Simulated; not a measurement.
## Calculated with an electronic-structure code: CuPS, settings compared

Launch command:

```bash
dft run input.yaml --threads 1 --pin off --max-ram 2560MiB --backend cpu --events-out ev --progress --plain --runs-dir out
```

The input file (plane waves):

```yaml
crystal:
  lattice:
    - [4.7089525, 0.0, 0.0]
    - [0.0, 5.65499541, 0.0]
    - [0.0, 0.0, 3.48653833]
  atoms:
    - { symbol: Cu, position: [0.2806, 0.0, 0.0] }
    - { symbol: Cu, position: [0.7194, 0.5, 0.5] }
    - { symbol: P, position: [0.0412, 0.374, 0.0] }
    - { symbol: P, position: [0.9588, 0.874, 0.5] }
    - { symbol: S, position: [0.454, 0.6337, 0.0] }
    - { symbol: S, position: [0.546, 0.1337, 0.5] }
  symmetry: { tolerance: 0.0003 }
kpoints:
  mp_grid: { grid: [4, 3, 5], shift: [0, 0, 0] }
magnetization:
  spin_polarized: false
scf:
  occupations: { method: fermi_dirac }
hamiltonian:
  pseudopotentials: { kind: paw }
  xc: r2scan
basis:
  ecutwfc: 500
output:
  forces: true
  stress: true
  eigenvalues: true
  write_density: true
  write_potential: true
  elf: true
  volumetric_format: npy
```

Origin of the cell: a known structure type with other elements, at an estimated volume, so it need not be a known compound.

The smearing width isn't typed, so it takes its default of 0.1 eV.

Output of this run (shortened):

```
SCF iter   1: F=—  HF=-16591.847973 eV  Δρ=2.71e-2  dr2=4.74e-1  dr2_τ=1.47e-2
SCF iter   2: F=—  HF=-16591.903066 eV  Δρ=2.22e-2  dr2=2.71e-1  dr2_τ=3.81e-3
SCF iter   3: F=—  HF=-16591.836907 eV  Δρ=5.98e-3  dr2=2.73e-2  dr2_τ=2.34e-4
SCF iter   4: F=—  HF=-16591.834335 eV  Δρ=1.36e-3  dr2=1.02e-3  dr2_τ=3.93e-5
SCF iter   5: F=—  HF=-16591.834905 eV  Δρ=6.18e-4  dr2=2.45e-4  dr2_τ=6.76e-6
SCF iter   6: F=—  HF=-16591.834992 eV  Δρ=2.64e-4  dr2=6.39e-5  dr2_τ=5.70e-7
SCF iter   7: F=—  HF=-16591.834999 eV  Δρ=9.14e-5  dr2=1.06e-5  dr2_τ=1.84e-7
SCF iter   8: F=—  HF=-16591.834999 eV  Δρ=1.58e-5  dr2=3.39e-7  dr2_τ=1.15e-8
SCF iter   9: F=-16591.834999 eV  HF=-16591.834999 eV  Δρ=5.10e-6  dr2=4.17e-8  dr2_τ=9.98e-10
SCF 1 converged in 9 iterations: F = -16591.834999 eV  dr2 = 4.17e-8
SCF converged after 9 iterations
Free energy (F): -16591.834999 eV
Harris-Foulkes:  -16591.834999 eV  (|F-HF|=2.57e-8)
Internal energy: -16591.724689 eV  (E = F + TS)
E sigma→0 (E₀):  -16591.779844 eV
Entropy (-TS):   -0.110310 eV (-18.385 meV/atom)
Fermi energy:    10.597615 eV
--- Per-component energies (eV) ---
  E_band       = -964.276954
  E_kinetic    = 947.767851
  E_local      = -11581.988610  (includes V_loc(G=0)·N_el)
  E_nonlocal   = 905.596297
  E_hartree    = 5144.710015
  E_xc         = -467.303744
  E_vxc        = -568.210121  (∫ρ·V_xc dr)
  E_paw        = -5716.825573  (= ΣΔE_a)
  E_vpaw       = -989.619486  (= ΣTr[D̂ρ^β])
  E_aug_tail   = 0.000294  (compensation charges beyond the density's cutoff)
  E_vtau       = 32.779257  (kinetic-family band-sum trace: ∫τ·v_τ [+ j·A + Jᵃ·Aᵃ] dr)
  E_ewald      = -5822.677785
  E_core_change = -1.003434  (= ΣΔE_core)
  E_smearing   = -0.110310  (= −TS)
  Σ components = -16591.834999   (vs F -16591.834999, Δ=0.00e0)
--- Forces (eV/Å), atoms counted from 1 ---
  atom   1  Cu    -1.283440     0.402038     0.000000
  atom   2  Cu     1.283440     0.402038     0.000000
  atom   3  P      1.031743     0.858967     0.000000
  atom   4  P     -1.031743     0.858967     0.000000
  atom   5  S     -1.691301    -1.261012     0.000000
  atom   6  S      1.691301    -1.261012     0.000000
  max |Σ_I F_I| component: 1.32e-5 eV/Å
--- Stress (GPa, compression-positive) ---
       -1.540314       0.000000       0.000000
        0.000000       2.500016       0.000000
        0.000000       0.000000       8.189631
  P = ⅓ Tr σ = 3.0498 GPa (30.498 kbar)
```

The same input was run again with these changes:

1. `hamiltonian.hubbard` default → { sites: [{ species: Cu, l: d, u_eff: 4.0 }], double_counting: fll }; `scf.occupations.method` fermi_dirac → tetrahedron
2. `basis.ecutwfc` 500 → "350 eV"; `kpoints.mp_grid.shift` [0, 0, 0] → [0.5, 0.5, 0.5]; `basis.ecutrho_ratio` default → 12
3. `magnetization` { spin_polarized: false } → { spin_polarized: true } (starts: random); `scf.mixing.preconditioner` default → kerker; typed moments: Cu1 2, Cu2 -4, P3 0.5, P4 -4, S5 1, S6 -1
4. `hamiltonian.pseudopotentials` misspelt as Pseudopotentials; `scf.max_iter` default → 50

```
 run            end  SCF iterations  P (GPa)  max force component (eV/Å)  moment (μB)  ΔE(σ→0) (meV/atom)
base      converged               9     3.05                       1.691            –                   0
   1      converged              10     3.89                       1.879            –                   –
   2      converged               9     2.92                       1.727            –              -16.54
   3      converged              24     3.05                       1.691         0.00                0.00
   4  input refused               0        –                           –            –                   –
```

Energies are compared only where functional, datasets, charge and starting cell are the same.

Not properties of the system: run 2 (too coarse or loose: `basis.ecutwfc` = "350 eV").

Caveats of the base run: no moments, though an odd count or open d shells may carry them; the k mesh is coarse if the cell is a metal.

Run 1: forces and stress under tetrahedra may miss the slope of the energy.
Run 2: the cutoff lies below the datasets' advice.
Run 3: a starting moment was lost.

The base run took 29 s on 1 thread of AMD EPYC 7R43 64-Core Processor (Zen 3) (shared host), peak memory 0.57 GiB, from the program's own first density.
